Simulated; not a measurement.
A run. Input:

Input:
```yaml
crystal:
  lattice:
    - [3.9107344354, 0.0, 0.0]
    - [0.0, 3.9107344354, 0.0]
    - [0.0, 0.0, 3.9107344354]
  atoms:
    - { symbol: Zr, position: [0.0, 0.0, 0.0] }
    - { symbol: Ir, position: [0.5, 0.5, 0.0] }
    - { symbol: Ir, position: [0.0, 0.5, 0.5] }
    - { symbol: Ir, position: [0.5, 0.0, 0.5] }
kpoints:
  mp_grid: { grid: [11, 11, 11] }
  band_path:
    path:
      - [[0.0, 0.0, 0.0], [0.0, 0.5, 0.0], [0.5, 0.5, 0.0], [0.0, 0.0, 0.0], [0.5, 0.5, 0.5], [0.0, 0.5, 0.0]]  # Γ-X-M-Γ-R-X
      - [[0.5, 0.5, 0.5], [0.5, 0.5, 0.0]]  # R-M
    npoints: 18
basis: { xc_grid: 2 }
hamiltonian:
  xc: lda
  pseudopotentials: { kind: paw }
scf:
  n_extra_bands: 8
  convergence: { dr2_threshold: 0.0000000001 }
  occupations: { method: gaussian, width: 0.1 }
checkpoint: { write: metal.run }
output:
  forces: true
  stress: true
  eigenvalues: true
  cutoff_correction: 700 eV
  dos:
    e_range: [-15.0, 12.0]
    de: 0.05
    nscf_kmesh: { grid: [16, 16, 16] }
    projected: { site_lists: { cell: [Ir, Zr] } }
```

Output (shortened):

```
Pseudopotential: Zr, paw, valence charge 12
Pseudopotential: Ir, paw, valence charge 17
Functional definition: SPW92
Crystal: 4 atoms, lattice volume = 59.810 Å³
Basis set: ecut = 420 eV, 1189 PW (Γ), exchange–correlation on 54×54×54 points (8 copies of the dense FFT grid, shifted against one another)
Bands: 40, of which v1, the nominal top of the filled ones, is band 32 counted from 1 (31 counted from 0)
Symmetry: 48 space group operations
Space group: Pm-3m (ITA 221), of the structure as read, at distance tolerance 3.9e-5 Å
k-points: 56 of 1331
SCF iter   1: F=—  HF=-39070.677666 eV  |F-HF|=—  |Δ(HF+E_count)|=         —  Δρ=7.25e-3  dr2=2.27e-2  ethr=1.77e-3  ⟨swp⟩=5.8  Hψ=7598  notcnv=0  defer=3
preconditioner: auto → Kerker (q_TF=auto, 2.752 Å⁻¹)
SCF iter   2: F=—  HF=-39070.676600 eV  |F-HF|=—  |Δ(HF+E_count)|=   1.07e-3  Δρ=3.83e-3  dr2=6.70e-3  ethr=3.61e-5  ⟨swp⟩=2.0  Hψ=3148  notcnv=0  defer=6
SCF iter   3: F=—  HF=-39070.675605 eV  |F-HF|=—  |Δ(HF+E_count)|=   9.96e-4  Δρ=4.22e-4  dr2=1.46e-4  ethr=1.06e-5  ⟨swp⟩=2.1  Hψ=2555  notcnv=0  defer=6
SCF iter   4: F=—  HF=-39070.675576 eV  |F-HF|=—  |Δ(HF+E_count)|=   2.86e-5  Δρ=8.27e-5  dr2=5.13e-6  ethr=2.32e-7  ⟨swp⟩=2.1  Hψ=2765  notcnv=0  defer=6
SCF iter   5: F=—  HF=-39070.675580 eV  |F-HF|=—  |Δ(HF+E_count)|=   3.91e-6  Δρ=2.05e-5  dr2=3.80e-7  ethr=8.15e-9  ⟨swp⟩=2.0  Hψ=2920  notcnv=0  defer=6
SCF iter   6: F=—  HF=-39070.675580 eV  |F-HF|=—  |Δ(HF+E_count)|=   9.21e-8  Δρ=3.60e-6  dr2=5.57e-9  ethr=6.03e-10  ⟨swp⟩=2.0  Hψ=2939  notcnv=0  defer=6
SCF iter   7: F=—  HF=-39070.675580 eV  |F-HF|=—  |Δ(HF+E_count)|=  4.00e-10  Δρ=5.81e-7  dr2=1.85e-10  ethr=8.85e-12  ⟨swp⟩=2.0  Hψ=3228  notcnv=0  defer=6
SCF iter   8: F=-39070.675580 eV  HF=-39070.675580 eV  |F-HF|=7.28e-12  |Δ(HF+E_count)|=  1.46e-11  Δρ=1.16e-7  dr2=7.48e-12  ethr=1.00e-12  ⟨swp⟩=7.4  Hψ=8166  notcnv=0
SCF 1 converged in 8 iterations: F = -39070.675580 eV  dr2 = 7.48e-12
NSCF: frozen V_eff on 110 k-points
NSCF: frozen V_eff on 165 k-points
SCF converged after 8 iterations
Free energy (F): -39070.675580 eV
Harris-Foulkes:  -39070.675580 eV  (|F-HF|=7.28e-12)
Internal energy: -39070.662256 eV  (E = F + TS)
E sigma→0 (E₀):  -39070.668918 eV
Entropy (-TS):   -0.013323 eV (-3.331 meV/atom)
Estimated correction to a cutoff of 700 eV: -0.006824 eV
Fermi energy:    22.926326 eV
--- Per-component energies (eV) ---
  E_band       = -340.883634
  E_kinetic    = 2212.906119
  E_local      = -3980.953811  (includes V_loc(G=0)·N_el)
  E_nonlocal   = 323.186880
  E_hartree    = 1499.593151
  E_xc         = -964.363896
  E_vxc        = -1096.295435  (∫ρ·V_xc dr)
  E_paw        = -29709.299991  (= ΣΔE_a)
  E_vpaw       = -798.913806  (= ΣTr[D̂ρ^β])
  E_aug_tail   = 0.000157  (compensation charges beyond the density's cutoff)
  E_ewald      = -8453.336072
  E_core_change = 1.605207  (= ΣΔE_core)
  E_smearing   = -0.013323  (= −TS)
  E_closure    = 0.000000  (closes the sum)
  Σ components = -39070.675580   (vs F -39070.675580, Δ=0.00e0)
  [band-id]    e_kinetic+e_local+e_nonlocal+2·e_hartree+e_vxc+e_vpaw+e_augmentation_tail = -340.883593   (vs E_band -340.883634, Δ=4.10e-5)
--- Forces (eV/Å), atoms counted from 1 ---
  atom   1  Zr     0.00000000     0.00000000     0.00000000
  atom   2  Ir     0.00000000     0.00000000     0.00000000
  atom   3  Ir     0.00000000     0.00000000     0.00000000
  atom   4  Ir     0.00000000     0.00000000     0.00000000
  max |Σ_I F_I| component: 0.0 eV/Å
--- Stress (GPa, compression-positive) ---
        0.000015       0.000000       0.000000
        0.000000       0.000015       0.000000
        0.000000       0.000000       0.000015
  P = ⅓ Tr σ = 0.0000 GPa (0.000 kbar)
--- Band table (eV; the first three rows and the last of 56) ---
  k-point 0: bands = ["-69.1100", "-69.0588", "-69.0588", "-26.1374", "-26.1374", "-26.1374", "-25.8467", "-25.8467", "-25.8467", "-25.6944", "-25.6944", "-25.6944", "-24.9795", "-3.1512", "-3.1512", "-3.1512", "13.6666", "16.4129", "16.4129", "16.6466", …
  k-point 1: bands = ["-69.1090", "-69.0597", "-69.0588", "-26.1323", "-26.1323", "-26.1317", "-25.8482", "-25.8482", "-25.8471", "-25.7084", "-25.6982", "-25.6982", "-24.9713", "-3.1645", "-3.1537", "-3.1537", "13.7902", "16.4882", "16.5136", "16.7264", …
  k-point 2: bands = ["-69.1064", "-69.0624", "-69.0588", "-26.1178", "-26.1178", "-26.1146", "-25.8529", "-25.8529", "-25.8484", "-25.7465", "-25.7083", "-25.7083", "-24.9503", "-3.2000", "-3.1604", "-3.1604", "14.1509", "16.6880", "16.8066", "16.9608", …
  k-point 55: bands = ["-69.0764", "-69.0754", "-69.0754", "-26.2846", "-26.0824", "-26.0774", "-26.0774", "-25.7337", "-25.7337", "-25.6972", "-25.6972", "-25.6965", "-24.9636", "-3.2153", "-3.2106", "-3.2106", "16.1405", "16.1995", "16.1995", "17.3398", …
```

Cost: roughly 23 core-seconds on shared cores.

The first step of the workflow began from a Materials Project structure, measured or hypothetical; the Crystallography Open Database files this formula in space group No. 221, but the cells were not matched. Whether it is the stable phase at ambient conditions was not checked. Symmetry was held in the LDA relaxation; of distortions, only those at the zone centre were tested. No spin polarisation was allowed. Scalar-relativistic: spin–orbit coupling is off unless named, which matters more the heavier the elements.

Potentials: the later of the program's two PAW sets.

The program is a plane-wave DFT code.
